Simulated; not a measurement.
A starting guess for ZnIn$_{2}$O$_{4}$:

```yaml
crystal:
  lattice:
    - [-2.38178, 2.38178, 4.42025]
    - [2.38178, -2.38178, 4.42025]
    - [2.38178, 2.38178, -4.42025]
  atoms:
    - { symbol: In, position: [0.50000, 0.50000, 0.00000] }
    - { symbol: In, position: [0.25000, 0.75000, 0.50000] }
    - { symbol: Zn, position: [0.00000, 0.00000, 0.00000] }
    - { symbol: O, position: [0.39000, 0.88000, 0.01000] }
    - { symbol: O, position: [0.87000, 0.38000, 0.99000] }
    - { symbol: O, position: [0.12000, 0.13000, 0.51000] }
    - { symbol: O, position: [0.62000, 0.61000, 0.49000] }
```

### Question
What pressure and largest force component does the unnamed program at the PBEsol level (PAW) find here?

### Answer
6.2 GPa and 1.15 eV/Å.

### Question
Cell and atoms are relaxed under the start's symmetry. What changes?

### Answer
The volume grows by 10.2 % and the energy changes by -112 meV/atom; space group I-4. Structure at the end of this first relaxation, on a 7×7×7 k-mesh:
```yaml
crystal:
  lattice:
    - [-2.34822, 2.34822, 5.01343]
    - [2.34822, -2.34822, 5.01343]
    - [2.34822, 2.34822, -5.01343]
  atoms:
    - { symbol: In, position: [0.50000, 0.50000, 0.00000] }
    - { symbol: In, position: [0.25000, 0.75000, 0.50000] }
    - { symbol: Zn, position: [0.00000, 0.00000, 0.00000] }
    - { symbol: O, position: [0.33504, 0.85327, 0.96228] }
    - { symbol: O, position: [0.89099, 0.37277, 0.03772] }
    - { symbol: O, position: [0.14673, 0.10901, 0.48177] }
    - { symbol: O, position: [0.62723, 0.66496, 0.51823] }
```

A made-up cell: these elements were put on the sites of a structure type; neither database checked (COD, Materials Project) lists it. Its standing as an ambient phase is unchecked. The PBEsol relaxation kept the symmetry of its start; whether a distortion lowers the energy is not shown.

Potentials: the earlier of the program's two PAW sets. The files were generated under PBE; for other functionals the program regenerates the frozen cores, and for LDA and PBEsol the local potential too.
